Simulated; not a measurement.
An unnamed-code run. Input:

Unnamed-code input:
```yaml
crystal:
  lattice:
    - [1.7810037914, 1.0282630184, 5.8214000001]
    - [-1.7810037914, 1.0282630184, 5.8214000001]
    - [0.0, -2.0565260368, 5.8214000001]
  atoms:
    - { symbol: Al, position: [0.0, 0.0, 0.0] }
    - { symbol: N, position: [0.875, 0.875, 0.875] }
    - { symbol: Ge, position: [0.5, 0.5, 0.5] }
    - { symbol: Si, position: [0.374967, 0.374967, 0.374967] }
kpoints:
  mp_grid: { grid: [8, 8, 8] }
basis: { xc_grid: 2 }
hamiltonian:
  xc: pbe
  pseudopotentials: { paw: { folder: ./paw }, kind: paw }
scf:
  occupations: { method: gaussian, width: 0.05 }
relax:
  f_tol: 0.02
  max_steps: 150
  cell: {}
output: { eigenvalues: true }
```

Output (shortened):

```
Relaxation: its limit of steps is 150 (relax.max_steps)
basis.fft_grid_basis auto: the FFT boxes are laid along the combinations [[1, 0, -1], [0, 1, -1], [0, 0, 1]] of the cell's own vectors, 3.562, 3.562 and 6.174 …
Pseudopotentials: kind: paw
Pseudopotential: Al, paw, valence charge 3
Pseudopotential: N, paw, valence charge 5
Pseudopotential: Ge, paw, valence charge 14
Pseudopotential: Si, paw, valence charge 4
Functional definition: PBE
Crystal: 4 atoms, lattice volume = 63.966 Å³
Basis set: ecut = 420 eV, 1237 PW (Γ), FFT grids on a1−a3, a2−a3, a3, exchange–correlation on 48×48×90 points (8 copies of the dense FFT grid, shifted against one another)
Bands: 17, of which v1, the nominal top of the filled ones, is band 13 counted from 1 (12 counted from 0)
Symmetry: 6 space group operations
Space group: R3m (ITA 160), of the structure as read, at distance tolerance 4.0e-5 Å
k-points: 65 of 512 (time reversal used)
Initial density: superposition of atomic densities (chi_scale 0.1, normalization cell, long waves kept (reshape's long-wave potential 0.39 eV rms))
Initial wavefunctions: pseudopotential atomic-orbital guess
Eigensolver: davidson
Functional: x = pbe(κ = 0.804, μ = 0.2195149727645171), c = pbe(β = 0.06672455060314922)
all-band conjugate gradients solve this SCF's bands
SCF 1 converged in 10 iterations: F = -5849.577664 eV  dr2 = 8.96e-9
relax step   1: F+E_penalty+E_count = -5849.57766401 eV  Δ(F+E_penalty+E_count) = +0.000e0 eV  max|allowed force component| = 4.074e0 eV/Å  Δτ_max = 0.0000 Å  P = +13.500 GPa  Ω = 63.966 Å³  (10 SCF iters, dr2 threshold 1.00e-7 eV, accepted)
density extrapolation: transplant  |δρ|_rms = 4.675e-2 e/Å³  SAD shift = 7.337e-1 e/Å³
Crystal: 4 atoms, lattice volume = 67.366 Å³
Basis set: ecut = 420 eV, 1303 PW (Γ), FFT grids on a1−a3, a2−a3, a3, exchange–correlation on 48×48×90 points (8 copies of the dense FFT grid, shifted against one another)
Initial density: handed on by an earlier stage of this run
Initial wavefunctions: those handed on with the density
SCF 2 converged in 8 iterations: F = -5850.551212 eV  dr2 = 2.94e-7
relax step   2: F+E_penalty+E_count = -5850.55121214 eV  Δ(F+E_penalty+E_count) = -9.735e-1 eV  max|allowed force component| = 2.367e0 eV/Å  Δτ_max = 0.1617 Å  P = +3.615 GPa  Ω = 67.366 Å³  energy of the carried Pulay correction = -2.104e-3 eV  (8 SCF iters, …
density extrapolation: transplant  |δρ|_rms = 4.277e-2 e/Å³  SAD shift = 3.087e-1 e/Å³
Crystal: 4 atoms, lattice volume = 68.625 Å³
Basis set: ecut = 420 eV, 1299 PW (Γ), FFT grids on a1−a3, a2−a3, a3, exchange–correlation on 48×48×90 points (8 copies of the dense FFT grid, shifted against one another)
SCF 3 converged in 9 iterations: F = -5850.878446 eV  dr2 = 4.73e-8
relax step   3: F+E_penalty+E_count = -5850.87844575 eV  Δ(F+E_penalty+E_count) = -3.272e-1 eV  max|allowed force component| = 9.779e-1 eV/Å  Δτ_max = 0.1985 Å  P = +1.140 GPa  Ω = 68.625 Å³  energy of the carried Pulay correction = -2.856e-3 eV  (9 SCF …
density extrapolation: transplant  |δρ|_rms = 4.040e-2 e/Å³  SAD shift = 5.076e-2 e/Å³
Crystal: 4 atoms, lattice volume = 69.428 Å³
Basis set: ecut = 420 eV, 1329 PW (Γ), FFT grids on a1−a3, a2−a3, a3, exchange–correlation on 48×48×90 points (8 copies of the dense FFT grid, shifted against one another)
SCF 4 converged in 7 iterations: F = -5850.920213 eV  dr2 = 7.40e-8
relax step   4: F+E_penalty+E_count = -5850.92021261 eV  Δ(F+E_penalty+E_count) = -4.177e-2 eV  max|allowed force component| = 2.770e-1 eV/Å  Δτ_max = 0.0361 Å  P = -1.520 GPa  Ω = 69.428 Å³  energy of the carried Pulay correction = -3.328e-3 eV  (7 SCF …
density extrapolation: transplant  |δρ|_rms = 3.852e-2 e/Å³  SAD shift = 9.025e-2 e/Å³
Crystal: 4 atoms, lattice volume = 68.401 Å³
Basis set: ecut = 420 eV, 1305 PW (Γ), FFT grids on a1−a3, a2−a3, a3, exchange–correlation on 48×48×90 points (8 copies of the dense FFT grid, shifted against one another)
SCF 5 converged in 6 iterations: F = -5850.934754 eV  dr2 = 2.76e-7
relax step   5: F+E_penalty+E_count = -5850.93475427 eV  Δ(F+E_penalty+E_count) = -1.454e-2 eV  max|allowed force component| = 3.512e-2 eV/Å  Δτ_max = 0.0220 Å  P = -0.565 GPa  Ω = 68.401 Å³  energy of the carried Pulay correction = -2.724e-3 eV  (6 SCF …
density extrapolation: transplant  |δρ|_rms = 3.867e-2 e/Å³  SAD shift = 2.339e-2 e/Å³
Crystal: 4 atoms, lattice volume = 67.852 Å³
SCF 6 converged in 6 iterations: F = -5850.936885 eV  dr2 = 4.60e-8
relax step   6: F+E_penalty+E_count = -5850.93688528 eV  Δ(F+E_penalty+E_count) = -2.131e-3 eV  max|allowed force component| = 3.607e-2 eV/Å  Δτ_max = 0.0078 Å  P = -0.080 GPa  Ω = 67.852 Å³  energy of the carried Pulay correction = -2.396e-3 eV  (6 SCF …
density extrapolation: transplant  |δρ|_rms = 3.875e-2 e/Å³  SAD shift = 1.476e-2 e/Å³
Crystal: 4 atoms, lattice volume = 67.689 Å³
SCF 7 converged in 6 iterations: F = -5850.937243 eV  dr2 = 1.35e-8
relax step   7: F+E_penalty+E_count = -5850.93724309 eV  Δ(F+E_penalty+E_count) = -3.578e-4 eV  max|allowed force component| = 4.569e-3 eV/Å  Δτ_max = 0.0038 Å  P = +0.005 GPa  Ω = 67.689 Å³  energy of the carried Pulay correction = -2.299e-3 eV  (6 SCF …
Crystal: 4 atoms, lattice volume = 67.689 Å³
Initial wavefunctions: pseudopotential atomic-orbital guess (no wavefunctions were taken with the density)
SCF 8 converged in 7 iterations: F = -5850.942332 eV  dr2 = 1.91e-11
relax step   8: F+E_penalty+E_count = -5850.94233243 eV  Δ(F+E_penalty+E_count) = -5.089e-3 eV  max|allowed force component| = 3.015e-3 eV/Å  Δτ_max = 0.0000 Å  P = +0.114 GPa  Ω = 67.689 Å³  stress off target by 2.95e-1 GPa  SCF on the basis re-selected at …
density extrapolation: transplant  |δρ|_rms = 3.873e-2 e/Å³  SAD shift = 5.164e-3 e/Å³
Crystal: 4 atoms, lattice volume = 67.723 Å³
SCF 9 converged in 6 iterations: F = -5850.942471 eV  dr2 = 1.30e-8
relax step   9: F+E_penalty+E_count = -5850.94247136 eV  Δ(F+E_penalty+E_count) = -1.389e-4 eV  max|allowed force component| = 5.705e-3 eV/Å  Δτ_max = 0.0019 Å  P = +0.001 GPa  Ω = 67.723 Å³  energy of the carried Pulay correction = -2.639e-5 eV  (6 SCF …
Crystal: 4 atoms, lattice volume = 67.723 Å³
SCF 10 converged in 6 iterations: F = -5850.942495 eV  dr2 = 4.98e-12
relax step  10: F+E_penalty+E_count = -5850.94249467 eV  Δ(F+E_penalty+E_count) = -2.331e-5 eV  max|allowed force component| = 5.754e-3 eV/Å  Δτ_max = 0.0000 Å  P = +0.001 GPa  Ω = 67.723 Å³  stress off target by 4.26e-2 GPa  SCF on the basis re-selected at …
SCF converged after 6 iterations
Free energy (F): -5850.942495 eV
Harris-Foulkes:  -5850.942495 eV  (|F-HF|=1.09e-11)
Internal energy: -5850.939342 eV  (E = F + TS)
E sigma→0 (E₀):  -5850.940919 eV
Entropy (-TS):   -0.003152 eV (-0.788 meV/atom)
Fermi energy:    7.837599 eV
--- Per-component energies (eV) ---
  E_band       = -154.175498
  E_kinetic    = 279.190547
  E_local      = -3136.063578  (includes V_loc(G=0)·N_el)
  E_nonlocal   = 286.328355
  E_hartree    = 1473.036543
  E_xc         = -223.545118
  E_vxc        = -214.954504  (∫ρ·V_xc dr)
  E_paw        = -3120.952628  (= ΣΔE_a)
  E_vpaw       = -314.750129  (= ΣTr[D̂ρ^β])
  E_aug_tail   = 0.000841  (compensation charges beyond the density's cutoff)
  E_ewald      = -1408.934304
  E_smearing   = -0.003152  (= −TS)
  E_closure    =  0.000000  (closes the sum)
  Σ components = -5850.942495   (vs F -5850.942495, Δ=0.00e0)
--- Forces (eV/Å), atoms counted from 1 ---
  atom   1  Al     0.00000000     0.00000000    -0.00174382
  atom   2  N      0.00000000     0.00000000     0.00526990
  atom   3  Ge     0.00000000     0.00000000     0.00222480
  atom   4  Si     0.00000000     0.00000000    -0.00575491
  max |Σ_I F_I| component: 4.03e-6 eV/Å
--- Stress (GPa, compression-positive) ---
       -0.019415       0.000000       0.000000
        0.000000      -0.019415       0.000000
        0.000000       0.000000       0.042616
  P = ⅓ Tr σ = 0.0013 GPa (0.013 kbar)
  The stress holds the Pulay correction. Without it, at fixed plane waves, as pw.x and ABINIT print it: P = -0.0946 GPa
  The stress includes an estimate of the error left by incomplete SCF convergence (largest component  0.0000 GPa; it does not cover the PAW one-centre terms).
--- Band table (eV; the first three rows and the last of 65) ---
  k-point 0: bands = ["-17.6850", "-17.6850", "-17.6545", "-17.6262", "-17.6262", "-8.8056", "-2.4438", "-0.5278", "3.9999", "3.9999", "4.4574", "5.6563", "9.7193", "9.7193", "10.9799", "11.5623", "11.5623"]
  k-point 1: bands = ["-17.6879", "-17.6814", "-17.6508", "-17.6278", "-17.6265", "-8.6672", "-2.2836", "-0.4067", "2.6030", "3.8101", "5.3985", "5.9984", "8.2392", "9.2102", "10.8235", "11.2659", "11.9020"]
  k-point 2: bands = ["-17.6944", "-17.6728", "-17.6428", "-17.6314", "-17.6273", "-8.2923", "-1.9193", "-0.2666", "1.6208", "3.4051", "5.0121", "5.8539", "7.2893", "8.4034", "10.0908", "11.0605", "12.2646"]
  k-point 64: bands = ["-17.6850", "-17.6850", "-17.6544", "-17.6262", "-17.6262", "-8.7811", "-3.0217", "0.9487", "2.9959", "4.0023", "4.0023", "6.3854", "9.4521", "9.4524", "9.4524", "12.1907", "12.1907"]
  band table: 17 of 17 bands, residual norms ≤ 1.0e-3 eV
--- Relaxed structure (8 steps of the walk, 8 accepted, 2 SCFs on fresh bases) ---
  F+E_penalty+E_count = -5850.94249467 eV   max|allowed force component| = 5.754e-3 eV/Å   (the final SCF, on the basis selected at the relaxed cell)
to start a new deck from the relaxed geometry:
  cell:  # Å, volume = 67.7227 Å³
    - [1.7728736509480774, 1.0235690796140668, 6.219966433945156]
    - [-1.7728736509480774, 1.0235690796140668, 6.219966433945156]
    - [0.0, -2.047138159228134, 6.219966433945156]
  atoms:
    - { symbol: Al, position: [-0.02241939222465588, -0.02241939222465588, -0.022419392224655867] }
    - { symbol: N, position: [0.8760922430485771, 0.8760922430485771, 0.8760922430485771] }
    - { symbol: Ge, position: [0.5136580087476902, 0.5136580087476902, 0.5136580087476902] }
    - { symbol: Si, position: [0.3826361404283887, 0.3826361404283887, 0.38263614042838867] }
```

Cost: about 80 core-seconds (a rough figure) on shared cores.

The start of the workflow was typed in or built on a structure type; neither database checked (COD, Materials Project) lists it. Its standing as an ambient phase is unchecked. The PBE relaxation kept the symmetry of its start; its stability against distortions is not shown here. Its formation energy is positive at this level, so the cell may be metastable or incomplete. Scalar-relativistic: spin–orbit coupling is off unless named, which matters more the heavier the elements.

Potentials: the earlier of the program's two PAW sets.

The unnamed code is a plane-wave DFT program.
